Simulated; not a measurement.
NiTe₂ (CdI2 type, P-3m1) under volume change, DFT-PBE with PAW potentials, shape and atoms relaxed at each volume.

```
V (Å³/atom)  E − E(relaxed) (meV/atom)  P (GPa)
-----------  -------------------------  -------
21.234                            32.6     5.83
21.934                            13.1     3.28
22.634                             3.0     1.43
23.334                             0.0     0.00
24.034                             2.4    -0.99
24.734                             8.1    -1.61
25.434                            16.0    -1.95
```

### Question
What does a third-order Birch–Murnaghan fit give for V₀, B₀ and B′?

### Answer
V₀ = 23.34 Å³/atom, B₀ = 38.3 GPa, B′ = 10.9.

The workflow started from an entry of the Crystallography Open Database (COD). Whether it is the stable phase at ambient conditions was not checked. The cell was relaxed with PBE under the symmetry of its start; its stability against distortions is not shown here. The workflow began spin-polarised and lost its moments. A crystal of weakly bound layers computed without a dispersion correction: the cell and the soft elastic constants depend strongly on that. Spin–orbit coupling is left out wherever it is not named.

Potentials: the later of the program's two PAW sets.
